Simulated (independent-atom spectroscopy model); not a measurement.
Ion backscattering of HoHg₃

Material: HoHg₃, density 13.734 g/cm³ (from a DFT-relaxed cell). Calculated for a thin film: kinematic factor at the mean atomic weight, Rutherford cross section in the laboratory frame with L'Ecuyer screening, area = atoms × cross section. Energy loss, isotope splitting and nuclear resonances are left out, resolution is ideal, and atoms about as light as the ion give no peak.

Conditions: 0.2 MeV ¹H ions, scattering angle 160°.

```tsv
energy (keV)	assignment	relative intensity	kinematic factor	cross section (b/sr)
195.3	Ho	23.8	0.9766	144
196.1	Hg	100.0	0.9807	202
```

Task: How do the shares of the listed intensity compare with the atomic fractions?

Result: Hg: 80.8 % of the intensity, 75.0 % of the atoms; Ho: 19.2 % of the intensity, 25.0 % of the atoms. The Rutherford cross section grows roughly as Z².
